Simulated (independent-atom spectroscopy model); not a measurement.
Simulated ion backscattering from a thin film (Rutherford cross sections with L'Ecuyer screening, mean atomic weights, no energy loss or resonances); ideal resolution, and atoms about as light as the ion give no peak. Conditions: 0.3 MeV ¹H ions, scattering angle 150°.

Question: Which composition gives this spectrum?

```tsv
energy (keV)	relative intensity
288.1	87.8
294.2	100.0
```

In this model the signal per atom, relative to the largest, is 0.293 for the peak at 288.1, 1.00 for the peak at 294.2.

A. Nb₅Ir₇
B. Nb₃Ir
C. NbIr
D. NbIr₃

Answer: B. Assignments: 288.1 Nb, 294.2 Ir. Intensity over signal per atom gives Nb 87.8/0.293 ≈ 300, Ir 100.0/1.00 ≈ 100, in the ratio 3 : 1.
